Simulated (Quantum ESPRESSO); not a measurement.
Simulation results for Si3Ge4 (made-up cell, one site empty)

Computed with Quantum ESPRESSO 7.5. Calculation on a made-up crystal cell, not a measurement: periodic Kohn-Sham density functional theory in plane waves with PseudoDojo standard norm-conserving scalar-relativistic pseudopotentials, each functional with its own files (v0.5 for PBE, v0.4.1 for LDA and PBEsol), no spin polarisation, no spin-orbit coupling, atoms not relaxed, stress positive in tension, energies less a fixed whole-eV offset for each atom's element; levels are Kohn-Sham levels at fractions of this cell's reciprocal vectors, counted from the reference band (half the neutral cell's valence electrons, rounded up) at Gamma; error bars cover cutoff and k-mesh only, not smearing or the files; added strain carries the atoms with the cell, and shear is the tensor component; each bar is the largest change over components, and at least 0.002 eV, 0.002 eV per angstrom or 0.02 GPa; energies are for the whole cell, and the offsets were chosen from early runs and are not element reference energies.

Settings shared by all entries: lattice type zincblende/diamond; empty site 7; functional pbe; cutoff 1061 eV; fermi dirac smearing 0.1 eV; scf tolerance 1e-07 eV; electrons removed 0; k mesh 6 x 6 x 6, shifted by half a step.

(1) Si3Ge4 (made-up cell, one site empty)

```cif
# cell vector a (Å): 5.4586 0.0000 0.0000
# cell vector b (Å): 0.0000 5.4586 0.0000
# cell vector c (Å): 0.0000 0.0000 5.4586
data_Si3Ge4
_symmetry_space_group_name_H-M 'P 1'
_symmetry_Int_Tables_number 1
_cell_length_a 5.4586
_cell_length_b 5.4586
_cell_length_c 5.4586
_cell_angle_alpha 90.000
_cell_angle_beta 90.000
_cell_angle_gamma 90.000
_cell_volume 162.65
loop_
_atom_site_label
_atom_site_type_symbol
_atom_site_fract_x
_atom_site_fract_y
_atom_site_fract_z
_atom_site_occupancy
Si1 Si 0.98075 0.99720 0.03015 1
Ge1 Ge 0.02627 0.49835 0.50407 1
Si2 Si 0.51112 0.01323 0.51132 1
Ge2 Ge 0.51394 0.52671 0.99991 1
Ge3 Ge 0.26547 0.24869 0.22726 1
Si3 Si 0.26499 0.75860 0.75019 1
Ge4 Ge 0.75472 0.75631 0.25497 1
```

The calculation gives: free energy less offsets 0.7438 eV; smearing term minus ts -0.07549 eV; scf iterations 10; pressure 4.4 GPa; stress xx -3.756 GPa; stress yy -5.048 GPa; stress zz -4.396 GPa; stress yz 0.9902 GPa; stress xz -1.081 GPa; stress xy -3.223 GPa; fermi level -0.5141 eV; reference band 34; error bar energy 0.006705 eV; error bar stress 0.02 GPa; error bar force 0.005652 eV/Å; error bar next band up 0.002 eV; error bar fermi level 0.01434 eV; error bars from tighter rerun of a related cell.

Atoms:
```csv
atoms element,atom site,atom energy offset (eV)
Si,1,-115
Ge,2,-2430
Si,3,-115
Ge,4,-2430
Ge,5,-2430
Si,6,-115
Ge,8,-2430
```

Forces:
```csv
site,x (eV/Å),y (eV/Å),z (eV/Å)
1,1.811,0.935,-2.883
2,-0.7223,-0.2708,0.2621
3,0.2036,0.4108,0.2573
4,-0.02866,-1.43,-1.101
5,0.1151,-0.3484,0.7142
6,-1.026,1.213,0.3954
8,-0.3529,-0.5097,2.355
```

Levels:
```csv
level k point,next band up (eV)
Gamma,0.1714
"(1/2,1/2,1/2)",0.3495
"(0.15,0,0)",0.1487
"(0,0.15,0)",0.1374
"(0,0,0.15)",0.1537
```

(2) Si3Ge4 (made-up cell, one site empty)

```cif
# cell vector a (Å): 5.4586 0.0000 0.0000
# cell vector b (Å): 0.0000 5.4586 0.0000
# cell vector c (Å): 0.0000 0.0000 5.4586
data_Si3Ge4
_symmetry_space_group_name_H-M 'P 1'
_symmetry_Int_Tables_number 1
_cell_length_a 5.4586
_cell_length_b 5.4586
_cell_length_c 5.4586
_cell_angle_alpha 90.000
_cell_angle_beta 90.000
_cell_angle_gamma 90.000
_cell_volume 162.65
loop_
_atom_site_label
_atom_site_type_symbol
_atom_site_fract_x
_atom_site_fract_y
_atom_site_fract_z
_atom_site_occupancy
Si1 Si 0.98075 0.99720 0.03015 1
Ge1 Ge 0.02627 0.49835 0.50407 1
Si2 Si 0.51112 0.01323 0.51132 1
Ge2 Ge 0.51394 0.52671 0.99991 1
Ge3 Ge 0.26547 0.24869 0.23759 1
Si3 Si 0.26499 0.75860 0.75019 1
Ge4 Ge 0.75472 0.75631 0.25497 1
```

Results for Si3Ge4 (made-up cell, one site empty): free energy less offsets 0.7208 eV; smearing term minus ts -0.07538 eV; scf iterations 10; pressure 4.454 GPa; stress xx -3.762 GPa; stress yy -5.007 GPa; stress zz -4.594 GPa; stress yz 0.9267 GPa; stress xz -1.076 GPa; stress xy -2.678 GPa; fermi level -0.5639 eV; reference band 34; error bar energy 0.006705 eV; error bar stress 0.02 GPa; error bar force 0.005652 eV/Å; error bar next band up 0.002 eV; error bar fermi level 0.01434 eV; error bars from tighter rerun of a related cell.

Atoms:
```csv
atoms element,atom site,atom energy offset (eV)
Si,1,-115
Ge,2,-2430
Si,3,-115
Ge,4,-2430
Ge,5,-2430
Si,6,-115
Ge,8,-2430
```

Forces:
```csv
site,x (eV/Å),y (eV/Å),z (eV/Å)
1,1.948,1.071,-2.753
2,-0.8669,-0.08805,0.4436
3,0.3305,0.264,0.4325
4,-0.1488,-1.595,-0.954
5,0.1191,-0.3569,0.0945
6,-1.03,1.214,0.4206
8,-0.3521,-0.5088,2.316
```

Levels:
```csv
level k point,next band up (eV)
Gamma,0.1273
"(1/2,1/2,1/2)",0.2996
"(0.15,0,0)",0.1439
"(0,0.15,0)",0.1169
"(0,0,0.15)",0.1168
```

(3) Si3Ge4 (made-up cell, one site empty)

```cif
# cell vector a (Å): 5.4586 0.0000 0.0000
# cell vector b (Å): 0.0000 5.4586 0.0000
# cell vector c (Å): 0.0000 0.0000 5.4586
data_Si3Ge4
_symmetry_space_group_name_H-M 'P 1'
_symmetry_Int_Tables_number 1
_cell_length_a 5.4586
_cell_length_b 5.4586
_cell_length_c 5.4586
_cell_angle_alpha 90.000
_cell_angle_beta 90.000
_cell_angle_gamma 90.000
_cell_volume 162.65
loop_
_atom_site_label
_atom_site_type_symbol
_atom_site_fract_x
_atom_site_fract_y
_atom_site_fract_z
_atom_site_occupancy
Si1 Si 0.98075 0.99720 0.03015 1
Ge1 Ge 0.02627 0.49835 0.50407 1
Si2 Si 0.51112 0.01323 0.51132 1
Ge2 Ge 0.51394 0.52671 0.99991 1
Ge3 Ge 0.26547 0.24869 0.24349 1
Si3 Si 0.26499 0.75860 0.75019 1
Ge4 Ge 0.75472 0.75631 0.25497 1
```

Atoms:
```csv
atoms element,atom site,atom energy offset (eV)
Si,1,-115
Ge,2,-2430
Si,3,-115
Ge,4,-2430
Ge,5,-2430
Si,6,-115
Ge,8,-2430
```

**Q.** Give the missing pressure for Si3Ge4 (made-up cell, one site empty) (entry 3).
**A.** 4.515 GPa

Further results for Si3Ge4 (made-up cell, one site empty) (entry 3):

| Item | Value |
| --- | --- |
| free energy less offsets | 0.7236 eV |
| smearing term minus ts | -0.07538 eV |
| scf iterations | 11 |
| stress xx | -3.805 GPa |
| stress yy | -5.035 GPa |
| stress zz | -4.705 GPa |
| stress yz | 0.8952 GPa |
| stress xz | -1.071 GPa |
| stress xy | -2.358 GPa |
| fermi level | -0.5852 eV |
| reference band | 34 |
| error bar energy | 0.006705 eV |
| error bar stress | 0.02 GPa |
| error bar force | 0.005652 eV/Å |
| error bar next band up | 0.002 eV |
| error bar fermi level | 0.01434 eV |
| error bars from | tighter rerun of a related cell |

Forces:
```csv
site,x (eV/Å),y (eV/Å),z (eV/Å)
1,2.021,1.144,-2.679
2,-0.9583,0.02523,0.5522
3,0.4121,0.1718,0.5387
4,-0.2116,-1.683,-0.8715
5,0.121,-0.3656,-0.2692
6,-1.032,1.215,0.4348
8,-0.3519,-0.5083,2.294
```

Levels:
```csv
level k point,next band up (eV)
Gamma,0.109
"(1/2,1/2,1/2)",0.2779
"(0.15,0,0)",0.1428
"(0,0.15,0)",0.1104
"(0,0,0.15)",0.1026
```
